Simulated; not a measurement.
YSF:
Space group P4/nmm, origin choice 1 (No. 129); a = 3.788 Å, b = 3.788 Å, c = 6.870 Å, α = 90.00°, β = 90.00°, γ = 90.00°

| atom | site | symmetry | x | y | z |
|---|---|---|---|---|---|
| Y | 2c | 4mm | 0.0000 | 0.5000 | 0.2286 |
| S | 2c | 4mm | 0.5000 | 0.0000 | 0.3565 |
| F | 2a | -4m2 | 0.0000 | 0.0000 | 0.0000 |

Relaxed with PBE in a plane-wave PAW code. Indices refer to the conventional cell of P4/nmm, a = b = 3.788 Å, c = 6.870 Å, α = β = γ = 90.00°.

Simulate the powder diffraction pattern (Ag Kα, λ = 0.560885 Å; lines above 1 %) up to 2θ = 30°.

Simulated powder pattern, Ag Kα, λ = 0.560885 Å (kinematic, ideal powder, no thermal factors, no anomalous dispersion; the 30 strongest lines at most, above 1 %, up to 2θ = 30°):

```csv
2θ (°),d (Å),I/Imax (%),hkl
4.68,6.870,3.7,(001)
9.37,3.435,37,(002)
9.70,3.317,97,(101)
12.02,2.679,78,(110)
12.66,2.544,40,(102)
12.90,2.496,9.5,(111)
15.26,2.112,100,(112)
16.46,1.960,59,(103)
17.03,1.894,56,(200)
18.54,1.741,2.8,(113)
18.80,1.717,4.9,(004)
19.47,1.659,23,(202)
19.63,1.645,33,(211)
20.66,1.564,12,(104)
21.27,1.519,17,(212)
22.37,1.446,3.0,(114)
23.56,1.374,3.4,(005)
23.77,1.362,40,(213)
24.17,1.339,19,(220)
25.08,1.292,18,(105)
25.47,1.272,7.3,(204)
25.98,1.248,10,(222)
26.10,1.242,6.9,(301)
26.52,1.222,3.5,(115)
26.89,1.206,11,(214)
27.08,1.198,16,(310)
27.38,1.185,4.0,(302)
28.71,1.131,28,(312)
29.21,1.112,6.5,(205)
29.39,1.106,10,(303)
```

The first step of the workflow began from a Materials Project structure, measured or hypothetical; the Crystallography Open Database copy checked does not list it. COD files the formula under space group No. 194, so this cell is another polymorph or a model. Whether it is the stable phase at ambient conditions was not checked. Symmetry was held in the PBE relaxation; its stability against distortions is not shown here. The run is not spin-polarised.

Potentials: the later of the program's two PAW sets.
